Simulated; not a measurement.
**rocksalt-structured AcS**

Method: r²SCAN, scalar-relativistic; no spin polarisation; PAW, 600 eV, Γ-centred 10×10×10 mesh, 0.05 eV Gaussian smearing; PAW files: the program's generated set soft_2.

```xyz
2
Lattice="0.0000 3.0502 3.0502 3.0502 0.0000 3.0502 3.0502 3.0502 0.0000" Properties=species:S:1:pos:R:3 pbc="T T T"
Ac    3.0502    3.0502    3.0502
S     0.0000    0.0000    0.0000
```

The structure was built from a prototype; whether the compound forms in it isn't claimed.

The cell has space group Fm-3m (read at 0.01 Å). In it the stress is -0.06, -0.06, -0.06, 0.00, 0.00, 0.00 GPa and the largest force component 0.000 eV/Å. Each change below starts from this cell, without further relaxation. Stress is in GPa, positive in compression, in the order xx, yy, zz, yz, xz, xy; energies are counted from the cell above and are free energies with the smearing's entropy, which match forces and stress in a metal.

Task: One atom was moved along a Cartesian axis, and these forces appeared. Which atom, and about how far?
```tsv
atom	Fx (eV/Å)	Fy	Fz
Ac1	-0.486	0.000	0.000
S2	0.486	0.000	0.000
```

Result: Atom 1 (Ac) is moved by 0.08 Å along x; the energy changes by 19.3 meV per cell. Moving the other atom the opposite way is the same thing.

Task: What stress follows from an engineering strain of 1 % in xz, atoms carried along?

Result: -0.05, -0.06, -0.05, 0.00, -0.22, 0.00 GPa; the energy changes by 0.4 meV per cell.
The change of the stress over the strain gives a clamped-atom stiffness of about 22 GPa for this component.

Task: All atoms and the cell are disturbed at random:
```
CELL_PARAMETERS angstrom
-0.00321 2.98648 3.05428
3.06772 -0.03838 3.08945
3.00505 2.95899 0.02428
ATOMIC_POSITIONS crystal
Ac 0.50730 0.50538 0.49649
S 0.99270 0.99462 0.00351
```
Give the energy change, the stress and the forces.

Result: 37.2 meV per cell; stress 1.11, 4.16, 0.27, 0.00, -0.38, 0.41 GPa.
| atom | Fx (eV/Å) | Fy | Fz |
| --- | --- | --- | --- |
| Ac1 | -0.077 | -0.162 | -0.454 |
| S2 | 0.077 | 0.162 | 0.454 |

Spin–orbit coupling, which matters for such heavy elements, is left out. The cell is a metal with an odd number of electrons, and spin polarisation wasn't tried.

Cost: 4 timed runs behind this (r2SCAN single point; inputs of 2 atoms) took 22 s to 2 min of wall time each, on 2 threads of Arm Neoverse V1. Launch command: `dft run input.yaml --threads 2 --pin off --max-ram 3072MiB --backend cpu --events-out ev --progress --plain --runs-dir out`. The hosts were shared with other jobs. The program was a development build.
